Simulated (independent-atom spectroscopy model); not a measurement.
**Y₂BiO₂: microprobe k-ratios**

Material: Y₂BiO₂, density 6.889 g/cm³ (from a DFT-relaxed cell). Simulated microprobe data: single-scattering Monte Carlo (8000 tracks, Dirac elastic cross sections, Joy-Luo stopping), k-ratios against notional pure-element standards, absorption on the way out, no fluorescence or Coster-Kronig feeding. H to Be give no line. Absorption of lines under 1 keV comes from tables that are poor there, so their k-ratios are uncertain by tens of per cent; lines near an edge of the matrix are ill-defined too.

Beam 10 keV at normal incidence, take-off angle 40°.

```
 line  mass share (%)  k-ratio  k / mass fraction  escaping fraction  mean depth (nm)
 Y Lα            42.5    0.431               1.02               0.86              130
Bi Mα            49.9    0.392               0.79               0.81              120
 O Kα             7.6   0.0391               0.51               0.29              150
```

Run: 0.52 s of CPU time on 1 thread of Intel(R) Xeon(R) Processor @ 2.60GHz (shared host), peak memory 0.87 GiB. The time includes the standards where they had not yet been cached.
